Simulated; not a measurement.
# How far is this CsI3 from the hull?

Computed with DFT PBE, scalar-relativistic, plane waves, PAW. Settings: cutoff 420 eV, Γ-centred meshes spaced at most about 0.3 Å⁻¹, and about 0.25 Å⁻¹ or finer for metals (2π included), Gaussian smearing. No spin polarisation.

The zero of energy is the elements' standard structures at the same level; no fitted shifts are applied.

Temperature and zero-point effects are left out. These runs have no spin–orbit coupling, which can matter for I. A magnetic state wasn't ruled out in cells without spin, among them Im-3m. The reference form of I is held partly by dispersion forces, which this level lacks.

The competitors are the elements and 4 reference phases of this chemical system (from databases or known types: Cs3I, CsI, CsI3, CsI4), relaxed at the same level; other known phases may be missing.

The candidate was reached from: random cell.

Space group Im-3m (No. 229). a = 7.431 Å, b = 7.431 Å, c = 7.431 Å, α = 90.00°, β = 90.00°, γ = 90.00°
```json
{"atom": "Cs", "site": "2a", "symmetry": "m-3m", "x": "0.0000", "y": "0.0000", "z": "0.0000"}
{"atom": "I", "site": "6b", "symmetry": "4/mm.m", "x": "0.5000", "y": "0.0000", "z": "0.0000"}
```

Question: Where does it stand against these competitors?

Answer: Not the lowest form: another structure of the same formula lies lower. Its formation energy is -0.576 eV/atom. The lowest competing phase at this composition is this:

```tsv
phase	space group	source	share of atoms	ΔE_f (eV/atom)
CsI3	Pnma (No. 62)	Materials Project	1.0000	-0.845
```

The candidate lies 0.27 eV/atom above this phase. The candidate matches no cell in the subsets of the Crystallography Open Database and the Materials Project at hand. A phase this far over the hull is unlikely to be made.
